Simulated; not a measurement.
Consider the following.

Ta$_{3}$N$_{5}$:
```cif
data_N20Ta12
_chemical_formula_sum 'Ta12 N20'
_space_group_name_H-M_alt 'Cmcm'
_space_group_IT_number 63
_space_group_name_Hall '-C 2c 2'
_cell_length_a 3.87285
_cell_length_b 10.26028
_cell_length_c 10.29560
_cell_angle_alpha 90.000
_cell_angle_beta 90.000
_cell_angle_gamma 90.000
loop_
_atom_site_label
_atom_site_type_symbol
_atom_site_symmetry_multiplicity
_atom_site_Wyckoff_symbol
_atom_site_fract_x
_atom_site_fract_y
_atom_site_fract_z
_atom_site_occupancy
Ta1 Ta 4 c 0.00000 0.19678 0.25000 1
Ta2 Ta 8 f 0.00000 0.13334 0.55996 1
N1 N 8 f 0.00000 0.04698 0.11876 1
N2 N 8 f 0.00000 0.30794 0.07407 1
N3 N 4 c 0.00000 0.23699 0.75000 1
```
(The calculation used a cell of 16 atoms; values per cell refer to that cell.)

This is the r²SCAN-relaxed structure.

Q: All from plane-wave PAW r²SCAN, unless another level is named. Give the Bader charges.

A: Ta +2.69 to +2.73, N -1.68 to -1.56 e.

The workflow started from a Materials Project entry (that database holds measured and hypothetical structures alike); the Crystallography Open Database files this formula in space group No. 63, but the cells were not matched. Its standing as an ambient phase is unchecked. Symmetry was held in the r²SCAN relaxation; whether a distortion lowers the energy is not shown. No spin polarisation was allowed. Scalar-relativistic: spin–orbit coupling is off unless named, which matters more the heavier the elements.

Potentials: the later of the program's two PAW sets.
